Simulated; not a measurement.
## Kick along a soft mode, then relaxed in SrCaI₄

Method: DFT PBE, scalar-relativistic, plane waves, PAW. Cutoff 420 eV, Γ-centred 4×4×6 k-points, Gaussian smearing of 0.05 eV. No spin polarisation. Energies are free energies at this smearing, counted from the undisturbed cell; pressure is positive in compression.

Reference structure (relaxed at this level; it needn't be the usual structure):

```
Sr Ca I
1.0
     5.39465   -5.39347    0.00000
     5.39465    5.39347    0.00000
     0.00000    0.00000    4.82294
Sr Ca I
1 1 4
Direct
  0.00000 0.00000 0.00000
  0.50000 0.50000 0.50000
  0.20558 0.20558 0.50000
  0.69088 0.30912 0.00000
  0.30912 0.69088 0.00000
  0.79442 0.79442 0.50000
```

The atoms are moved along a zone-centre mode of 9i cm⁻¹ (Å):

| atom | ux | uy | uz |
| --- | --- | --- | --- |
| Sr1 | 0.000 | 0.000 | 0.000 |
| Ca2 | 0.000 | 0.000 | 0.000 |
| I3 | 0.000 | 0.150 | 0.000 |
| I4 | -0.129 | 0.000 | 0.000 |
| I5 | 0.129 | 0.000 | 0.000 |
| I6 | 0.000 | -0.150 | 0.000 |

Cell and atoms are then relaxed.

Q: Does the relaxation return to the undisturbed structure?

A: No. It ends 2.1 meV/atom below it, nearly level but in another symmetry or volume. The final space group reads P2/m (tolerance 0.01 Å) and the volume changes by -2.20 %.

Final structure:

```
CELL_PARAMETERS angstrom
5.49214 -5.49722 0.00000
5.20829 5.21331 0.00000
0.00000 0.00000 4.79324
ATOMIC_POSITIONS crystal
Sr 0.00000 0.00000 0.00000
Ca 0.50000 0.50000 0.50000
I 0.16869 0.24605 0.50000
I 0.65561 0.27130 0.00000
I 0.34439 0.72870 0.00000
I 0.83131 0.75395 0.50000
```

The relaxation, step by step (energy from the first step; small jumps at an unchanged geometry come where the plane waves are selected anew for the new cell):

```csv
step,ΔE (meV/atom),largest force component (eV/Å),pressure (GPa)
1,0.0,0.005,-0.05
2,-0.1,0.006,-0.02
3,-0.9,0.024,0.09
4,-1.5,0.036,0.04
5,-1.8,0.022,-0.01
6,-2.0,0.003,0.00
7,-2.0,0.005,0.00
8,-2.0,0.001,0.00
9,-2.0,0.001,0.00
```

Cost: 1 run of about 7.3 core-minutes, on Arm Neoverse V1 (shared hosts).